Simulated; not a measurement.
CaO:
```
CELL_PARAMETERS angstrom
      0.00000     2.39746     2.39746
      2.39746     0.00000     2.39746
      2.39746     2.39746     0.00000
ATOMIC_POSITIONS crystal
  Ca 0.00000 0.00000 0.00000
  O  0.50000 0.50000 0.50000
```

Relaxed with r²SCAN.

**Question.** Give charges and volumes of the independent atoms from Bader basins, r²SCAN in a plane-wave PAW code.

**Answer.** 

| atom | Bader charge (e) | Bader volume (Å³) |
|---|---|---|
| Ca1 | +1.52 | 11.6 |
| O2 | -1.52 | 15.9 |

Space group Fm-3m (rock salt). Symmetry was held in the r²SCAN relaxation; phonons on a q-mesh show no instability.

Potentials: the later of the program's two PAW sets.
